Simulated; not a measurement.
One stationary structure of TiAu. Computed with PBEsol (plane waves to 420 eV, PAW, scalar-relativistic).

```xyz
4
Lattice="4.6241 0.0000 0.0000 0.0000 2.8483 0.0000 0.0000 0.0000 4.9244" Properties=species:S:1:pos:R:3 pbc="T T T"
Au     3.4680     1.4241     0.8870
Au     1.1560     1.4241     4.0374
Ti     3.4680     0.0000     3.3791
Ti     1.1560     0.0000     1.5453
```

### Question
Determine the symmetry and give the standard cell with its independent sites.

### Answer
Space group Pmma (No. 51); a = 4.624 Å, b = 2.848 Å, c = 4.924 Å, α = β = γ = 90.00°

```tsv
atom	site	symmetry	x	y	z
Au	2f	mm2	0.7500	0.5000	0.1801
Ti	2e	mm2	0.2500	0.0000	0.3138
```

This is the AFLOW prototype AB_oP4_51_e_f (B19, as in CdAu).

### Question
Give the shortest distances between elements (the closest pairs, up to four, under 3.6 Å).

### Answer
Au–Ti 2.79 Å; Au–Au 2.85 Å; Ti–Ti 2.85 Å.

| Quantity | Value |
|---|---|
| Volume per atom | 16.21 Å³ |
| Band gap | no gap (metallic) |
| Density of states at the Fermi level | about 1.5 states/eV/atom (0.05 eV Fermi–Dirac broadening, 10×16×10 k-mesh) |

The final calculation was done without spin polarisation, so it does not test for magnetic order; TiAu of this structure type is known as a weak itinerant antiferromagnet at low temperature.

The run could not lose the symmetry of its start; a randomly shaken copy of 8 atoms returns to this structure.

The first start was generated by a random draw of sites in a space group. Materials Project lists a structure of TiAu in the same space group, Pmma (No. 51); the sites were not compared with it, nor with measured phases.
